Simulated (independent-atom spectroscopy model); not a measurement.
## Li₄CrNi₃P₄O₁₆: ion backscattering

Material: Li₄CrNi₃P₄O₁₆, density 3.628 g/cm³ (from a DFT-relaxed cell). Simulated ion backscattering from a thin film (Rutherford cross sections with L'Ecuyer screening, mean atomic weights, no energy loss or resonances); ideal resolution, and atoms about as light as the ion give no peak.

Input settings:

```yaml
task: "rbs"
elements: ["Li", "Cr", "Ni", "P", "O"]
counts: [4, 1, 3, 4, 16]
density: 3.628   # g/cm^3
ion: "He"
ion_energy: 1.5   # MeV
scattering_angle: 160   # deg
```

Conditions: 1.5 MeV ⁴He ions, scattering angle 160°.

| energy (keV) | assignment | relative intensity | kinematic factor | cross section (b/sr) |
| --- | --- | --- | --- | --- |
| 116 | Li | 0.72 | 0.0773 | 0.0102 |
| 556 | O | 39.1 | 0.3708 | 0.139 |
| 906 | P | 37.5 | 0.6040 | 0.532 |
| 1112 | Cr | 24.5 | 0.7414 | 1.39 |
| 1151 | Ni | 100.0 | 0.7672 | 1.89 |

**Question.** How do the shares of the listed intensity compare with the atomic fractions?

**Answer.** Ni: 49.6 % of the intensity, 10.7 % of the atoms; O: 19.4 % of the intensity, 57.1 % of the atoms; P: 18.6 % of the intensity, 14.3 % of the atoms; Cr: 12.1 % of the intensity, 3.6 % of the atoms; Li: 0.4 % of the intensity, 14.3 % of the atoms. The Rutherford cross section grows roughly as Z².
